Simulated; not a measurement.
Simulated. Plane-wave DFT: an element X is put into a periodic supercell of the crystal below and the atoms relax. X is one of the candidates, and is told by the neutral defect's formation energy over the elements (uncorrected), its moments where the run had spin, and its relaxed neighbours, eight at most.

```
cell
1.0
     5.1007   -2.1982    0.0154
     5.1007    2.1982    0.0154
    -4.5308    0.0000    5.1288
Au Ga Lu
2 2 2
Direct
  0.8238 0.8238 0.2868
  0.1762 0.1762 0.7132
  0.1582 0.1582 0.1066
  0.8418 0.8418 0.8934
  0.4623 0.4623 0.7029
  0.5377 0.5377 0.2971
```

host atoms in supercell: 24
functional: PBEsol
wave cutoff: 420 eV
k mesh: 3, 3, 3
k shift: 0, 0, 0 mesh steps
gaussian smearing: 0.05 eV
start displacement: 0.03 angstrom
electrons started on: no chosen atoms
candidate elements: P, S, Cu, Nb, Ba, Pb
found formation energy: 1.785 eV
found largest move from host sites: 0.258 angstrom

```
supercell vector  supercell times a (host cell vectors)  supercell times b (host cell vectors)  supercell times c (host cell vectors)
               A                                     -1                                      1                                     -1
               B                                     -1                                      1                                      1
               C                                      2                                      0                                      1
```

| change element | change kind | change place a (host cell vectors) | change place b (host cell vectors) | change place c (host cell vectors) |
| --- | --- | --- | --- | --- |
| X | on Lu | -0.5377 | 1.4623 | 0.7029 |

| found neighbour element | found neighbour distance (angstrom) |
| --- | --- |
| Au | 3.065 |
| Au | 3.145 |
| Au | 3.145 |
| Ga | 3.15 |
| Ga | 3.167 |
| Ga | 3.168 |
| Ga | 3.214 |
| Ga | 3.214 |

Q: Which element is X?

A: Ba.

Caveats: one random start near the defect, so other minima are possible; the supercell is small.

Wall-clock times: PBEsol single point (24 atoms), 8.8 s; PBEsol cell relaxation (6 atoms), 20 s; PBEsol relaxation (24 atoms), 1.9 min. They ran on 8 threads of AMD EPYC 9R45 (Zen 5). Launch command: `dft run input.yaml --threads 8 --pin off --max-ram 14336MiB --backend cpu --events-out ev --progress --plain --runs-dir out`. The times give a sense of scale, and aren't a controlled comparison. The machines were shared with other jobs. The program was a development build.
